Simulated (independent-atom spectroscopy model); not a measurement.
# Ion backscattering of Sm₂MgGe₂

Material: Sm₂MgGe₂, density 6.63 g/cm³ (from a DFT-relaxed cell). Calculated for a thin film: kinematic factor at the mean atomic weight, Rutherford cross section in the laboratory frame with L'Ecuyer screening, area = atoms × cross section. Energy loss, isotope splitting and nuclear resonances are left out, resolution is ideal, and atoms about as light as the ion give no peak.

Input settings:

```yaml
task: "rbs"
elements: ["Sm", "Mg", "Ge"]
counts: [2, 1, 2]
density: 6.63   # g/cm^3
ion: "He"
ion_energy: 2.0   # MeV
scattering_angle: 150   # deg
```

Conditions: 2 MeV ⁴He ions, scattering angle 150°.

| energy (keV) | assignment | relative intensity | kinematic factor | cross section (b/sr) |
| --- | --- | --- | --- | --- |
| 1075 | Mg | 1.8 | 0.5376 | 0.204 |
| 1628 | Ge | 26.7 | 0.8139 | 1.51 |
| 1811 | Sm | 100.0 | 0.9054 | 5.64 |

Task: How do the shares of the listed intensity compare with the atomic fractions?

Result: Sm: 77.8 % of the intensity, 40.0 % of the atoms; Ge: 20.8 % of the intensity, 40.0 % of the atoms; Mg: 1.4 % of the intensity, 20.0 % of the atoms. The Rutherford cross section grows roughly as Z².
